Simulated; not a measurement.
Values for one crystal, relaxed and computed with plane-wave PAW PBEsol; other levels are named.

```yaml
volume_per_atom: 11.14 Å³
band_gap: 3.74 eV (indirect)
Bulk modulus (Birch–Murnaghan fit): 211 GPa
Formation energy from the elements (no fitted shifts): -3.46 eV/atom
smallest_direct_gap_on_the_standard_path: 3.88 eV
HSE06 gap on the PBEsol cell: 5.43 eV
hole_effective_mass: 1.1, 3.0, 3.2 mₑ (principal values)
```

### Question
Which compound is it?
A. CaTiO3, R3c (Ca on 6a, Ti on 6a, O on 18b)
B. ZrO2, Pbca (Zr on 8c, O on 8c, O on 8c)
C. TeO2, P2_12_12_1 (Te on 4a, O on 4a, O on 4a)
D. ZnIn2O4, I-4 (In on 2b, In on 2d, Zn on 2a, O on 8g)

### Answer
B, ZrO2, Pbca (Zr on 8c, O on 8c, O on 8c)

The workflow started from a Materials Project entry (that database holds measured and hypothetical structures alike); the Crystallography Open Database copy checked does not list it. It is not the phase usual at ambient conditions (space group No. 14). The PBEsol relaxation kept the symmetry of its start; whether a distortion lowers the energy is not shown. The run is not spin-polarised. The references are the lowest solids computed at this level, not always the standard phases (solids in place of the gases). Spin–orbit coupling is left out wherever it is not named.

Potentials: the earlier of the program's two PAW sets. The files were generated under PBE; for other functionals the program regenerates the frozen cores, and for LDA and PBEsol the local potential too.
